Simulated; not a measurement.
YSi2 in space group P6/mmm (No. 191; Y on 1a, Si on 2d) at seven volumes, DFT-PBE with PAW potentials, shape and atoms relaxed at each. One row is withheld.

```tsv
V (Å³/atom)	P (GPa)
17.496	9.48
18.073	5.82
18.650	2.70
19.227	0.00
19.803	-2.31
20.380	-4.34
20.957	?
```

Problem. Fit the shown pressures and predict the withheld one.

Solution. P = (3/2)B₀(x^(7/2) − x^(5/2))[1 + (3/4)(B′ − 4)(x − 1)] with x = (V₀/V)^(2/3). Least squares on the six rows gives V₀ = 19.227 Å³/atom, B₀ = 83.4 GPa, B′ = 3.93. At V = 20.957, x = 0.9442 and P = -6.07 GPa. The run itself gave -5.99 GPa.

Its axis ratio c/a = 0.97 departs by over 6 % from that of the usual cell of this phase: another minimum, or an error of the functional. The PBE relaxation kept the symmetry of its start; its stability against distortions is not shown here. The run is not spin-polarised.

Potentials: the later of the program's two PAW sets.
